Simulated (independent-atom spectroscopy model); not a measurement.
**X-ray fluorescence of KSm₂CuS₄**

Material: KSm₂CuS₄, density 4.667 g/cm³ (from a cell in the Crystallography Open Database). Calculated with the Sherman equation for a thick sample under monochromatic light: primary fluorescence only, ideal detector. Only a fixed set of main lines is modelled (Kα, Kβ; from Sc Lℓ, Lη, Lα, Lβ1-4,6,15, Lγ1-3; from Gd Mα and Mβ, which are rough), and Siegbahn partners within 80 eV are merged at their weighted mean. Lines under 1 keV or 0.3 % are left out.

Conditions: 8.048 keV photons, incidence 30°, take-off 60° from the surface.

| energy (keV) | assignment | relative intensity | depth (μm) |
| --- | --- | --- | --- |
| 2.307 | S Kα1,2 | 4.2 | 0.92 |
| 3.313 | K Kα1,2 | 5.0 | 1.4 |
| 3.590 | K Kβ1,3 | 0.65 | 1.6 |
| 4.993 | Sm Lℓ | 3.6 | 2.2 |
| 5.589 | Sm Lη | 1.4 | 2.5 |
| 5.633 | Sm Lα1,2 | 100.0 | 2.5 |
| 6.196 | Sm Lβ4 | 6.0 | 2.7 |
| 6.206 | Sm Lβ1 | 59.9 | 2.7 |
| 6.317 | Sm Lβ3 | 8.9 | 2.8 |
| 6.370 | Sm Lβ6 | 1.0 | 2.8 |
| 6.587 | Sm Lβ2,15 | 18.8 | 2.8 |
| 7.183 | Sm Lγ1 | 9.3 | 2.5 |
| 7.482 | Sm Lγ2,3 | 3.0 | 2.3 |

The depth is the 1/e sampling depth of each line in this geometry.

No peak is listed for Cu: its lines are not excited, lie outside the range or fall under the cut.
